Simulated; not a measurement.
Consider the following.

YbSn:
Space group P4/mmm (No. 123); a = b = 3.4494 Å, c = 4.4346 Å, α = β = γ = 90.00°

```
atom  site  symmetry       x       y       z
----  ----  --------  ------  ------  ------
Sn      1a     4/mmm  0.0000  0.0000  0.0000
Yb      1d     4/mmm  0.5000  0.5000  0.5000
```

This is the r²SCAN-relaxed structure.

Problem. All from plane-wave PAW r²SCAN, unless another level is named. Predict the formation energy from the elements (no fitted shifts).

Solution. -0.72 eV/atom.

Problem. And the density of states at the Fermi level?

Solution. 0.63 states/eV per atom (mean over ±0.08 eV).

Problem. Next, the gap with spin–orbit coupling?

Solution. none (metallic).

The workflow started from an entry of the Crystallography Open Database (COD). Whether it is the stable phase at ambient conditions was not checked. Symmetry was held in the r²SCAN relaxation; its stability against distortions is not shown here. The workflow began spin-polarised and lost its moments. The cell computed holds one magnetic atom, so no antiferromagnetic order was within reach. The 4f shell is in the valence. No Hubbard U is applied. Axis ratios of metals converge slowly with the k-mesh, so a and c are less sure than the volume. The references are the lowest solids computed at this level, not always the standard phases. Scalar-relativistic: spin–orbit coupling is off unless named, which matters more the heavier the elements.

Potentials: the later of the program's two PAW sets.
